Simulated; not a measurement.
**How the vibrations of MnS change with volume**

Theory: DFT LDA, scalar-relativistic, plane waves, PAW. Plane waves to 420 eV; Γ-centred k mesh 14×14×14; Gaussian smearing of 0.20 eV. No spin polarisation. Phonons by linear response, acoustic sum rule imposed.

Equilibrium structure at this level:
```xyz
2
Lattice="0.0000 2.4345 2.4345 2.4345 0.0000 2.4345 2.4345 2.4345 0.0000" Properties=species:S:1:pos:R:3 pbc="T T T"
Mn    0.0000    0.0000    0.0000
S     3.6517    3.6517    3.6517
```

In a metal, frequencies depend on the k mesh and the smearing, soft modes most. Spin polarisation was left out, and a magnetic state may lie lower.

Cells at 0.98 and 1.02 times the equilibrium volume were relaxed in shape and atoms as far as symmetry leaves them free; γ = −d ln ν / d ln V, modes matched by rank.

**Question.** Give the optical frequencies at Γ (cm⁻¹) at the three volumes and the mode Grüneisen parameters.

**Answer.**
```tsv
0.98 V	V	1.02 V	γ	degeneracy
477	463	450	1.48	3
```

**Question.** What pressures hold the two strained cells, and what bulk modulus follows?

**Answer.** 3.45 GPa at 0.98 V and -3.10 GPa at 1.02 V, so B = −dP/d ln V ≈ 164 GPa.

This zinc-blende form isn't the usual stable structure of the compound.

Wall-clock times, where recorded: LDA single point (2 runs, 2 atoms), 4 s each; LDA phonon run (3 runs), 35 to 37 s each; LDA cell relaxation (2 atoms), 51 s. They ran on one thread of Arm Neoverse V1. The times give a sense of scale, and aren't a controlled comparison. The hosts were shared, and the program was a development build.
